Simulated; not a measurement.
A starting guess for Zn$_{2}$GeO$_{4}$:

```yaml
crystal:
  lattice:
    - [0.00000, 4.00797, 4.00797]
    - [4.00797, 0.00000, 4.00797]
    - [4.00797, 4.00797, 0.00000]
  atoms:
    - { symbol: Zn, position: [0.62500, 0.62500, 0.62500] }
    - { symbol: Zn, position: [0.12500, 0.62500, 0.62500] }
    - { symbol: Zn, position: [0.62500, 0.12500, 0.62500] }
    - { symbol: Zn, position: [0.62500, 0.62500, 0.12500] }
    - { symbol: Ge, position: [0.25000, 0.25000, 0.25000] }
    - { symbol: Ge, position: [0.00000, 0.00000, 0.00000] }
    - { symbol: O, position: [0.86260, 0.86260, 0.86260] }
    - { symbol: O, position: [0.41220, 0.86260, 0.86260] }
    - { symbol: O, position: [0.86260, 0.41220, 0.86260] }
    - { symbol: O, position: [0.86260, 0.86260, 0.41220] }
    - { symbol: O, position: [0.38740, 0.38740, 0.38740] }
    - { symbol: O, position: [0.83780, 0.38740, 0.38740] }
    - { symbol: O, position: [0.38740, 0.83780, 0.38740] }
    - { symbol: O, position: [0.38740, 0.38740, 0.83780] }
```

Task: What pressure and largest force component does PBE (plane waves, PAW) find here?

Result: 43.4 GPa and 3.26 eV/Å.

Task: Cell and atoms are relaxed under the start's symmetry. What changes?

Result: The volume grows by 17.0 % and the energy changes by -462 meV/atom; space group Fd-3m. Structure at the end of this first relaxation, on a coarse k-mesh:
```yaml
crystal:
  lattice:
    - [0.00000, 4.22381, 4.22381]
    - [4.22381, 0.00000, 4.22381]
    - [4.22381, 4.22381, 0.00000]
  atoms:
    - { symbol: Zn, position: [0.62500, 0.62500, 0.62500] }
    - { symbol: Zn, position: [0.12500, 0.62500, 0.62500] }
    - { symbol: Zn, position: [0.62500, 0.12500, 0.62500] }
    - { symbol: Zn, position: [0.62500, 0.62500, 0.12500] }
    - { symbol: Ge, position: [0.25000, 0.25000, 0.25000] }
    - { symbol: Ge, position: [0.00000, 0.00000, 0.00000] }
    - { symbol: O, position: [0.87629, 0.87629, 0.87629] }
    - { symbol: O, position: [0.37113, 0.87629, 0.87629] }
    - { symbol: O, position: [0.87629, 0.37113, 0.87629] }
    - { symbol: O, position: [0.87629, 0.87629, 0.37113] }
    - { symbol: O, position: [0.37371, 0.37371, 0.37371] }
    - { symbol: O, position: [0.87887, 0.37371, 0.37371] }
    - { symbol: O, position: [0.37371, 0.87887, 0.37371] }
    - { symbol: O, position: [0.37371, 0.37371, 0.87887] }
```

A made-up cell: these elements were put on the sites of a structure type; neither database checked (COD, Materials Project) lists it. COD files the formula under space group No. 95, 148. Its standing as an ambient phase is unchecked. The PBE relaxation kept the symmetry of its start; its stability against distortions is not shown here.

Potentials: the earlier of the program's two PAW sets.
